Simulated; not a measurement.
AlN:
```xyz
2
Lattice="0.0000 2.0051 2.0051 2.0051 0.0000 2.0051 2.0051 2.0051 0.0000" Properties=species:S:1:pos:R:3 pbc="T T T"
Al     2.0051     2.0051     2.0051
N      0.0000     0.0000     0.0000
```

x, y and z are the axes in which the lattice vectors are written.

### Question
Give the high-frequency dielectric tensor and the Born effective charge tensors of the independent atoms from DFPT, the unnamed program at the LDA level (PAW).

### Answer

ε∞:
```
5.04  0.00  0.00
0.00  5.04  0.00
0.00  0.00  5.04
```
Z* of atom 1 (Al), rows: field, columns: displacement, in e:
```
2.95  0.00  0.00
0.00  2.95  0.00
0.00  0.00  2.95
```
Z* of atom 2 (N), rows: field, columns: displacement, in e:
```
-2.95   0.00   0.00
 0.00  -2.95   0.00
 0.00   0.00  -2.95
```

Space group Fm-3m (rock salt). This is a known high-pressure phase of the composition, computed here at zero pressure and temperature. Symmetry was held in the LDA relaxation; whether a distortion lowers the energy is not shown. The volume moved by -39 % from the start of the relaxation.

Potentials: the earlier of the program's two PAW sets. The files were generated under PBE; for other functionals the program regenerates the frozen cores, and for LDA and PBEsol the local potential too.
